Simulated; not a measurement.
Relaxed-ion elastic tensor of Sb₂S₃ in space group Pnma (No. 62; Pearson symbol oP20) in GPa (Voigt order), the unnamed program at the r²SCAN+D4 level (PAW); density 4.53 g/cm³, 24.89 Å³ per atom.

|  | 1 | 2 | 3 | 4 | 5 | 6 |
|---|---|---|---|---|---|---|
| 1 | 30.7 | 15.4 | 11.7 | 0.0 | 0.0 | 0.0 |
| 2 | 15.4 | 97.6 | 24.5 | 0.0 | 0.0 | 0.0 |
| 3 | 11.7 | 24.5 | 42.2 | 0.0 | 0.0 | 0.0 |
| 4 | 0.0 | 0.0 | 0.0 | 31.2 | 0.0 | 0.0 |
| 5 | 0.0 | 0.0 | 0.0 | 0.0 | 12.8 | 0.0 |
| 6 | 0.0 | 0.0 | 0.0 | 0.0 | 0.0 | 8.3 |

Question: Is the crystal mechanically stable?

Answer: Yes: the smallest eigenvalue of C is 8.3 GPa.

Question: Work out the Voigt, Reuss and Hill averages.

Answer: K_V = 30.4, K_R = 23.1, K_H = 26.8; G_V = 18.4, G_R = 13.9, G_H = 16.1 GPa.

Question: Give Young's modulus, Poisson's ratio, Pugh's ratio and the universal anisotropy index.

Answer: E = 9KG/(3K + G) = 40.3 GPa; ν = 0.25; K/G = 1.66 (near the Pugh limit of 1.75, no verdict); A_U = 5G_V/G_R + K_V/K_R − 6 = 1.95.

Question: Estimate the sound speeds and the Debye temperature.

Answer: v_l = √((K + 4G/3)/ρ) = 3260 m/s, v_t = √(G/ρ) = 1890 m/s, mean 2090 m/s; Θ = (h/k)(3n/4πV)^(1/3) v_m = 214 K.

Question: How much does each axis shrink under pressure?

Answer: Linear compressibilities β_i = Σ_j S_ij (j = 1 to 3): x 26, y 2.4, z 15 per TPa.

Symmetry was held in the r²SCAN+D4 relaxation. Spin–orbit coupling is left out wherever it is not named.

Potentials: the later of the program's two PAW sets.
